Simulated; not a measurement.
Ti3C2F2:
```yaml
crystal:
  lattice:
    - [3.07488, 0.00000, 0.00000]
    - [-1.53744, 2.66293, 0.00000]
    - [0.00000, 0.00000, 41.00000]
  atoms:
    - { symbol: F, position: [0.00000, 0.00000, 0.41202] }
    - { symbol: Ti, position: [0.33333, 0.66667, 0.44261] }
    - { symbol: C, position: [0.66667, 0.33333, 0.46861] }
    - { symbol: Ti, position: [0.00000, 0.00000, 0.50000] }
    - { symbol: C, position: [0.33333, 0.66667, 0.53139] }
    - { symbol: Ti, position: [0.66667, 0.33333, 0.55739] }
    - { symbol: F, position: [0.00000, 0.00000, 0.58798] }
```
The layer is periodic in x and y and isolated along z.

Relaxed with PBE.

All from PBE (plane waves, PAW), unless another level is named. Give the dynamical stability at Γ.

no clearly imaginary mode.

Give the highest zone-centre frequency.

20.74 THz.

Space group P-3m1 (M3X2T2 MXene-type). The layer was typed in or built on a layer type; whether it exists free-standing was not checked. The PBE relaxation kept the symmetry of its start. No spin polarisation was allowed. Without spin polarisation and U, an open-shell compound can come out a false metal. As this level gives no gap, phonon frequencies hold no LO–TO term and depend on the k-mesh and smearing (Fermi–Dirac, 0.1 eV here).

Potentials: the later of the program's two PAW sets.
